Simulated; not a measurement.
Crystals of one space group, with the same sites and like axis ratios (R-3m), relaxed and computed with plane-wave PAW PBE.

| crystal | a (Å) | V (Å³/atom) | ΔH_f (eV/atom) |
|---|---|---|---|
| RuRhN2 | 2.806 | 10.93 | 0.48 |
| IrRhN2 | … | … | … |
| PtRhN2 | 2.942 | 11.64 | 0.58 |
| IrPdN2 | 3.060 | 12.29 | 0.68 |
| IrPtN2 | 2.985 | 11.99 | 0.63 |

**Question.** Fill in the missing entries.

**Answer.** 
- IrRhN2, a (Å): 2.929
- IrRhN2, V (Å³/atom): 11.63
- IrRhN2, ΔH_f (eV/atom): 0.71

Typed or built starts, not in the databases checked: RuRhN2, R-3m (Ru on 3b, Rh on 3a, N on 6c); IrRhN2, R-3m (Ir on 3b, Rh on 3a, N on 6c); PtRhN2, R-3m (Rh on 3b, Pt on 3a, N on 6c); IrPdN2, R-3m (Ir on 3b, Pd on 3a, N on 6c); IrPtN2, R-3m (Ir on 3b, Pt on 3a, N on 6c). Began spin-polarised and lost the moments: RuRhN2, R-3m (Ru on 3b, Rh on 3a, N on 6c); IrRhN2, R-3m (Ir on 3b, Rh on 3a, N on 6c); PtRhN2, R-3m (Rh on 3b, Pt on 3a, N on 6c); IrPdN2, R-3m (Ir on 3b, Pd on 3a, N on 6c); IrPtN2, R-3m (Ir on 3b, Pt on 3a, N on 6c). All cells were relaxed under the symmetry of their starts (and spin orders); stability against distortions was not tested throughout. Spin–orbit coupling is left out wherever it is not named.

Potentials: the earlier of the program's two PAW sets.

Formation energies count from the lowest solids of the elements computed at the same level, not from gases.
